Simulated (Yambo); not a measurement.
Yambo run on GaP (wurtzite, space group P6_3mc, No. 186). The wavefunctions are PBE (stringent potentials; Quantum ESPRESSO, PseudoDojo norm-conserving, 114 Ry, without SOC) ones on a 3×3×2 mesh (26 occupied bands); a = 3.835 Å, b = 3.835 Å, c = 6.317 Å, α = 90.00°, β = 90.00°, γ = 120.00°.

Yambo input:

```
rim_cut
HF_and_locXC
RandQpts= 1000000
RandGvec= 1 Ry
EXXRLvcs= 114 Ry
VXCRLvcs= 456 Ry
% QPkrange
 1 | 1 | 26 | 27 |
 2 | 2 | 26 | 27 |
 5 | 5 | 26 | 27 |
 6 | 6 | 26 | 27 |
%
```

k points by index: 1 = Γ, 2 = A, 5 = K, 6 = H.

The o-*.hf file then holds:

```
#    K-point    Band    Eo [eV]    Ehf [eV]    Vxc [eV]    Vnlxc [eV]
#
    1    26    0.000000    -2.046343    -13.33969    -15.38603
    1    27    1.376237    5.779974    -11.90792    -7.504185
    2    26    -0.709353    -3.021287    -12.96793    -15.27987
    2    27    2.156040    6.797759    -11.88947    -7.247756
    5    26    -2.893426    -5.645835    -11.67515    -14.42756
    5    27    2.204460    6.032231    -9.415993    -5.588222
    6    26    -1.753840    -4.101248    -12.41215    -14.75956
    6    27    2.488273    6.751881    -11.51715    -7.253539
```
Exchange alone, without screening.

Geometry relaxed with PBEsol.

This is not the ordinary phase of the substance; no match was found in the copy of COD used, and its stability was not checked.
